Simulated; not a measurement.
As₂C, a known structure type with other elements, at an estimated volume

```xyz
6
Lattice="3.5291 0.0000 0.0000 0.0000 3.5291 0.0000 0.0000 0.0000 7.2281" Properties=species:S:1:pos:R:3 pbc="T T T"
As    0.0000    1.7646    2.3853
As    1.7646    0.0000    4.8428
As    0.0000    0.0000    0.0000
As    1.7646    1.7646    0.0000
C     0.0000    1.7646    5.3127
C     1.7646    0.0000    1.9155
```

The numbers come from plane-wave PAW DFT: PBE, no spin polarisation, 420 eV, 10×10×5 Γ-centred k points, fermi-dirac occupations (width 0.1 eV). Nothing was relaxed.

At the Fermi level: It is a metal, with about 2.6 states/eV a cell as the mean within 0.25 eV of the Fermi level, mostly C p (44 %) and As p (42 %).
Contacts: As–As at 2.50 Å: least valence density 0.48 e/Å³ and ELF 0.58 there. As–C at 2.54 Å: least valence density 0.32 e/Å³ and ELF 0.46 there. These are pseudo-fields; inside the PAW spheres they differ from the all-electron ones.
Stress: The pressure is 3.8 GPa (compression positive), so with the atoms held at these fractions the cell would first expand; the forces are large, so a full relaxation may end otherwise.
Forces: The largest is on C5 (and as large on other atoms): 1.15 eV/Å, components (0.00, 0.00, -1.15). It makes 79° with the line to a nearest neighbour, As2 at 2.54 Å.
Formation energy: 1.89 eV an atom against the elements' usual phases (free molecules for gases, crystals otherwise, with no correction for O₂ or N₂), so at this geometry it isn't bound against them. Relaxing would lower it.

Origin: a known structure type with other elements, at an estimated volume, so it need not be a known compound.

Run time: the run behind this (6 atoms in its input) needed 50 s on one thread (processor not recorded). The program was a development build.
